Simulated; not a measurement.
TiPbO3 (cubic perovskite, Pm-3m), a = 3.9351 Å, b = 3.9351 Å, c = 3.9351 Å, α = 90.00°, β = 90.00°, γ = 90.00°.

Relaxed with r²SCAN. DFT-r²SCAN with PAW potentials gives a gap of 1.92 eV.

Problem. What gap does HSE06 give on the same cell (PAW)?

Solution. 2.72 eV, 0.80 eV more. The hybrid was solved on a coarser mesh and at special points; its gap is the smallest among all of these.

```tsv
k	v1 r²SCAN	c1 r²SCAN	v1 HSE06	c1 HSE06
Γ	-1.12	1.92	-1.42	2.72
R	-0.48	3.95	?	?
M	-0.44	3.61	?	?
X	0.00	1.92	0.00	2.73
```

Problem. Top valence (v1) and lowest conduction level (c1) in eV from each method's valence maximum (which need not be a listed point): supply the withheld HSE06 values.

Solution. 
- R, v1 HSE06: -0.73
- R, c1 HSE06: 5.02
- M, v1 HSE06: -0.68
- M, c1 HSE06: 4.61

Cost on shared cores: the r²SCAN run (SCF on a 7×7×7 mesh, then bands and DOS) around 27 core-seconds (rough), the HSE06 run (SCF on 4×4×4, then a few points) around 50 core-seconds (rough); the tasks are unlike.

This is a known high-temperature phase of the composition, computed here at zero pressure and temperature. Symmetry was held in the r²SCAN relaxation. At this level the phase is dynamically unstable (imaginary phonons). The run is not spin-polarised. Scalar-relativistic: spin–orbit coupling is off unless named, which matters more the heavier the elements.

Potentials: the later of the program's two PAW sets.
